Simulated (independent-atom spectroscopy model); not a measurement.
**Na₃FeSe₃: ion backscattering**

Material: Na₃FeSe₃, density 3.539 g/cm³ (from a DFT-relaxed cell). Simulated ion backscattering from a thin film (Rutherford cross sections with L'Ecuyer screening, mean atomic weights, no energy loss or resonances); ideal resolution, and atoms about as light as the ion give no peak.

Conditions: 2 MeV ⁴He ions, scattering angle 150°.

```
energy (keV)  assignment  relative intensity  kinematic factor  cross section (b/sr)
        1037          Na                10.0            0.5185                 0.170
        1530          Fe                19.4            0.7649                 0.993
        1655          Se               100.0            0.8275                  1.70
```
